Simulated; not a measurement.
Ag:
Space group I4₁/amd, origin choice 1 (No. 141); a = 5.1989 Å, b = 5.1989 Å, c = 2.7242 Å, α = 90.00°, β = 90.00°, γ = 90.00°

```csv
atom,site,symmetry,x,y,z
Ag,4a,-4m2,0.0000,0.0000,0.0000
```
(The calculation used a cell of 2 atoms; values per cell refer to that cell.)

Relaxed with PBEsol.

Q: Which orbitals make up the states near the Fermi level in plane-wave PAW PBEsol?

A: Within 0.5 eV of the Fermi level: Ag 5s 57 %, Ag 4d 15 %, outside the projected shells 28 %. Projections are on Löwdin-orthogonalised atomic valence shells; empty p or d shells of many metals are not among them.

Q: Tabulate the density of states.

A: States/eV per cell of 2 atoms, in 0.25 eV bins, energy from the Fermi level.

```
E (eV)  total  Ag 4d  Ag 5s  Ag 4p
------  -----  -----  -----  -----
-7.35    0.00   0.00   0.00   0.00
-7.10    0.07   0.00   0.07   0.00
-6.85    0.14   0.00   0.13   0.00
-6.60    0.21   0.01   0.19   0.00
-6.35    0.31   0.04   0.26   0.00
-6.10    0.61   0.25   0.35   0.00
-5.85    5.37   4.73   0.62   0.01
-5.60    7.93   7.17   0.73   0.01
-5.35    7.56   7.10   0.42   0.01
-5.10    7.05   6.56   0.44   0.01
-4.85    4.81   4.38   0.38   0.01
-4.60    3.99   3.78   0.17   0.01
-4.35    5.30   5.01   0.23   0.01
-4.10    4.91   4.71   0.16   0.00
-3.85    4.86   4.67   0.15   0.00
-3.60    7.74   7.48   0.22   0.00
-3.35    8.33   8.15   0.15   0.00
-3.10    5.63   5.45   0.15   0.00
-2.85    3.84   3.67   0.15   0.00
-2.60    3.19   2.96   0.20   0.00
-2.35    1.70   1.46   0.22   0.00
-2.10    0.53   0.27   0.24   0.00
-1.85    0.48   0.19   0.26   0.00
-1.60    0.47   0.16   0.28   0.00
-1.35    0.48   0.14   0.29   0.00
-1.10    0.48   0.12   0.30   0.00
-0.85    0.51   0.11   0.30   0.00
-0.60    0.52   0.10   0.31   0.00
-0.35    0.52   0.09   0.31   0.00
-0.10    0.53   0.08   0.30   0.00
0.15     0.54   0.07   0.30   0.00
0.40     0.56   0.07   0.30   0.00
0.65     0.58   0.06   0.29   0.00
0.90     0.54   0.05   0.26   0.00
1.15     0.50   0.04   0.24   0.00
1.40     0.44   0.03   0.21   0.00
1.65     0.38   0.03   0.19   0.00
1.90     0.35   0.02   0.18   0.00
2.15     0.37   0.03   0.20   0.00
2.40     0.51   0.05   0.30   0.00
2.65     0.55   0.05   0.30   0.00
2.90     0.67   0.05   0.37   0.00
3.15     0.75   0.05   0.40   0.00
3.40     0.64   0.04   0.30   0.00
3.65     0.72   0.04   0.34   0.00
3.90     0.79   0.04   0.35   0.00
4.15     0.80   0.03   0.31   0.00
4.40     0.80   0.03   0.26   0.00
4.65     0.81   0.03   0.23   0.00
```

Space group I4_1/amd (β-Sn type). The start of the workflow was typed in or built on a structure type; neither database checked (COD, Materials Project) lists it. It is not the phase usual at ambient conditions (space group No. 225). The PBEsol relaxation kept the symmetry of its start; of distortions, only those at the zone centre were tested. The run is not spin-polarised. Axis ratios of metals converge slowly with the k-mesh, so a and c are less sure than the volume. Scalar-relativistic: spin–orbit coupling is off unless named, which matters more the heavier the elements.

Potentials: the earlier of the program's two PAW sets. The files were generated under PBE; for other functionals the program regenerates the frozen cores, and for LDA and PBEsol the local potential too.
